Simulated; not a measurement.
CoSi:
```
CoSi
1.0
    4.36138     0.00000     0.00000
    0.00000     4.36138     0.00000
    0.00000     0.00000     4.36138
Co Si
4 4
Direct
  0.14423   0.14423   0.14423
  0.35577   0.85577   0.64423
  0.64423   0.35577   0.85577
  0.85577   0.64423   0.35577
  0.84270   0.84270   0.84270
  0.65730   0.15730   0.34270
  0.34270   0.65730   0.15730
  0.15730   0.34270   0.65730
```

Relaxed with HSE06. Special points in fractions of this cell's reciprocal vectors: Γ (0.000, 0.000, 0.000); X (0.000, 0.500, 0.000); M (0.500, 0.500, 0.000); R (0.500, 0.500, 0.500); X1 (0.500, 0.000, 0.000).

Q: List the band energies nearest the Fermi level at these points for plane-wave PAW HSE06.

A: In eV from the Fermi level; about four levels below and three above (degenerate sets whole), none deeper than 8.9 eV; points with the same levels are listed once.

| k | below | above |
|---|---|---|
| Γ | -1.35 -1.35 -0.01 -0.01 -0.01 | 3.47 3.47 3.47 |
| X | -1.06 -1.06 -0.70 -0.70 | 1.59 1.59 2.28 2.28 |
| M | -1.58 -1.58 -0.08 -0.08 | 1.06 1.06 2.95 2.95 |
| R | -0.14 -0.14 -0.14 -0.14 | 6.74 6.74 6.74 6.74 |

Space group P2_13. Symmetry was held in the HSE06 relaxation. The workflow began spin-polarised and lost its moments. The hybrid run found no gap, on a coarse k-mesh.

Potentials: the later of the program's two PAW sets.
